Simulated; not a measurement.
Level of theory: DFT PBE, scalar-relativistic, plane waves, PAW. All cells share a 420 eV cutoff and Γ-centred k meshes spaced at most about 0.3 Å⁻¹ (about 0.25 or finer for metals, 2π included). No spin polarisation.

These are static total energies at zero pressure.

**Question.** Order these relaxed structures of TlPtN by energy, lowest first, with the energy over the lowest of them.
A.

```xyz
3
Lattice="4.3839 0.0000 0.0000 0.0000 4.3839 0.0000 0.0000 0.0000 3.6725" Properties=species:S:1:pos:R:3 pbc="T T T"
Tl    0.0000    0.0000    0.0000
Pt    2.1919    2.1919    1.8362
N     2.1919    2.1919    0.0000
```

B.

```xyz
6
Lattice="1.8367 -4.4352 0.0000 1.8367 4.4352 0.0000 0.0000 0.0000 8.6882" Properties=species:S:1:pos:R:3 pbc="T T T"
Tl    1.8367    2.3146    2.1721
Tl    1.8367   -2.3146    6.5162
Pt    1.8367    0.0000    0.0000
Pt    1.8367    0.0000    4.3441
N     0.0000    0.0000    0.0000
N     0.0000    0.0000    4.3441
```

C.

```xyz
6
Lattice="4.1550 0.0000 0.0000 0.0000 4.1550 0.0000 0.0000 0.0000 7.7208" Properties=species:S:1:pos:R:3 pbc="T T T"
Tl    0.0000    0.0000    6.1470
Tl    0.0000    0.0000    1.5739
Pt    2.0775    2.0775    1.2895
Pt    2.0775    2.0775    6.4314
N     2.0775    2.0775    3.2906
N     2.0775    2.0775    4.4302
```

**Answer.** C (0 meV/atom), B (187 meV/atom), A (205 meV/atom). Forms: C P4/mmm; B Cmcm; A P4/mmm. Counting N atoms around Pt and Tl (those within 1.25 times the shortest such distance or 1.15 times the sum of covalent radii; a plus sign parts nearer from farther groups; the shortest distance is added where it exceeds 1.18 times the sum of covalent radii): C has Tl 4+4 from 3.4 Å, Pt 1; B has Tl 2+4 from 3.0 Å, Pt 2; A has Tl 4 from 3.1 Å, Pt 2. All come from invented guesses. Even the lowest of the cells shown lies +0.18 eV/atom against the elements.

For metals, differences of a few meV/atom aren't resolved. These runs have no spin–orbit coupling, which can matter for Pt and Tl. Cells relaxed within their symmetry can be saddle points. Some structure types and database cells were kept out of the candidates from the start, so a known form may be missing.
